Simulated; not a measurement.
The relaxed structure here is a generated cell of ScAu: the first start was made by a random draw of sites in a space group, and the end was not matched to a known phase here, so it may be hypothetical.

A relaxed structure of ScAu. Level of theory: PBE (plane waves to 420 eV, PAW, scalar-relativistic).

```
CELL_PARAMETERS angstrom
      1.56801    -3.15973     0.00000
      1.56801     3.15973     0.00000
      0.00000     0.00000     8.62348
ATOMIC_POSITIONS crystal
  Au 0.00000 0.50000 0.50000
  Au 0.50000 0.00000 0.00000
  Sc 0.00000 0.00000 0.75000
  Sc 0.00000 0.00000 0.25000
```

Determine the symmetry and give the standard cell with its independent sites.

Space group Cccm (No. 66); a = 3.136 Å, b = 6.319 Å, c = 8.623 Å, α = 90.00°, β = 90.00°, γ = 90.00°

```tsv
atom	site	symmetry	x	y	z
Au	4e	..2/m	0.2500	0.2500	0.0000
Sc	4a	222	0.0000	0.0000	0.2500
```

Give the shortest distances between elements (the closest pairs, up to four, under 3.6 Å).

Au–Sc 2.79 Å; Au–Au 3.14 Å; Sc–Sc 3.14 Å.

| Property | Value |
|---|---|
| Volume per atom | 21.36 Å³ |
| Band gap | zero (metallic) |
| Density of states at the Fermi level | about 1.0 states/eV/atom (0.05 eV Fermi–Dirac broadening, 16×16×6 k-mesh) |

No spin polarisation in the result.

The run could not lose the symmetry of its start, so the end can be a saddle point.
